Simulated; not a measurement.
Values for one crystal, relaxed and computed with an electronic-structure code at the LDA level (PAW); other levels are named.

```yaml
volume_per_atom: 11.98 Å³
band_gap: 1.97 eV (smallest direct gap 1.97 eV)
Static dielectric constant ε0 (ions relaxed, cell fixed): 7.20
Electronic dielectric constant ε∞ (DFPT): 2.62
zero_point_energy: 49.1 meV/atom
Pressure derivative B′: 5.6
Bulk modulus (Birch–Murnaghan fit): 67.4 GPa
```

**Question.** Which of these materials gives this?
(A) GaCuBr4, P-42c (Ga on 2d, Cu on 2e, Br on 8n)
(B) K2LiRhF6, Fm-3m (K on 8c, Li on 4b, Rh on 4a, F on 24e)
(C) ZrS2, CdI2 type
(D) SnSe2, CdI2 type

**Answer.** B, K2LiRhF6, Fm-3m (K on 8c, Li on 4b, Rh on 4a, F on 24e)

The workflow started from a Materials Project entry (that database holds measured and hypothetical structures alike); the Crystallography Open Database copy checked does not list it. Whether it is the stable phase at ambient conditions was not checked. Symmetry was held in the LDA relaxation; phonons on a q-mesh show no instability. No spin polarisation was allowed. Spin–orbit coupling is left out wherever it is not named.

Potentials: the later of the program's two PAW sets.
